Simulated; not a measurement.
Values for one crystal, relaxed and computed with PBEsol (plane waves, PAW); other levels are named.

| Property | Value |
|---|---|
| Volume per atom | 13.41 Å³ |
| Electronic character | metallic (no gap) |
| Hill bulk and shear moduli | 265 and 124 GPa |
| Pressure derivative B′ | 4.4 |
| Young's modulus | 322 GPa |
| Zone-centre stability | unstable, softest mode 27i cm⁻¹ |
| Highest zone-centre frequency | 615 cm⁻¹ |

**Question.** Pick the material that matches.
A. HfN, rock salt
B. RuRhN2, R-3m (Ru on 3b, Rh on 3a, N on 6c)
C. GaMo3N, anti-perovskite
D. TeMo, CsCl type

**Answer.** C, GaMo3N, anti-perovskite

Space group Pm-3m (anti-perovskite). The start of the workflow was typed in or built on a structure type; neither database checked (COD, Materials Project) lists it. Whether it is the stable phase at ambient conditions was not checked. The PBEsol relaxation kept the symmetry of its start; phonons show weakly imaginary modes. The workflow began spin-polarised and lost its moments. As this level gives no gap, shear constants depend on the k-mesh and smearing (Fermi–Dirac, 0.1 eV here). As this level gives no gap, phonon frequencies hold no LO–TO term and depend on the k-mesh and smearing (Fermi–Dirac, 0.1 eV here). Scalar-relativistic: spin–orbit coupling is off unless named, which matters more the heavier the elements.

Potentials: the earlier of the program's two PAW sets. The files were generated under PBE; for other functionals the program regenerates the frozen cores, and for LDA and PBEsol the local potential too.
